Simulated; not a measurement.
Q: ZrSi₂ in space group Cmcm (No. 63; Si on 4c, Si on 4c, Zr on 4c) is relaxed with r²SCAN in a plane-wave PAW code. What lattice parameters of the conventional cell result?

A: a = 3.690 Å, b = 14.864 Å, c = 3.665 Å.

Q: Give the free coordinates with the occupied sites.

A: In one choice of origin and axes:

| atom | site | symmetry | x | y | z |
|---|---|---|---|---|---|
| Si | 4c | m2m | 0.0000 | 0.0517 | 0.2500 |
| Si | 4c | m2m | 0.0000 | 0.2498 | 0.7500 |
| Zr | 4c | m2m | 0.0000 | 0.3941 | 0.2500 |

Q: Is it a metal or does it have a gap at this level?

A: No gap at this level.

The cell was relaxed with r²SCAN under the symmetry of its start. No spin polarisation was allowed. Spin–orbit coupling is left out wherever it is not named.

Potentials: the later of the program's two PAW sets.
